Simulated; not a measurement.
AlMgScO$_{4}$:
```
CELL_PARAMETERS angstrom
      3.21307     0.00000     0.00000
     -1.60653     2.78260     0.00000
      0.00000     0.00000    39.00000
ATOMIC_POSITIONS crystal
  O  0.00000 0.00000 0.58152
  Al 0.33333 0.66667 0.43153
  O  0.33333 0.66667 0.47488
  Mg 0.66667 0.33333 0.58075
  O  0.66667 0.33333 0.52658
  Sc 0.00000 0.00000 0.50932
  O  0.00000 0.00000 0.41848
```
Free-standing layer in the xy plane with vacuum along z and no interaction between images.

Relaxed with r²SCAN+D4.

Problem. All from r²SCAN+D4 (plane waves, PAW), unless another level is named. Give the band gap.

Solution. 0.54 eV (indirect).

Problem. Give the valence-band maximum.

Solution. on the M–K line, 31 % of the way from M.

Problem. Give the HSE06 gap on the r²SCAN+D4 cell.

Solution. 1.10 eV.

Problem. And the electron affinity (Kohn–Sham)?

Solution. 5.72 from the upper, 2.61 eV from the lower vacuum level.

Space group P3m1 (InGaZnO4 single slab-type). The layer was typed in or built on a layer type; whether it exists free-standing was not checked. The r²SCAN+D4 relaxation kept the symmetry of its start; its stability against distortions is not shown here. No spin polarisation was allowed.

Potentials: the later of the program's two PAW sets.
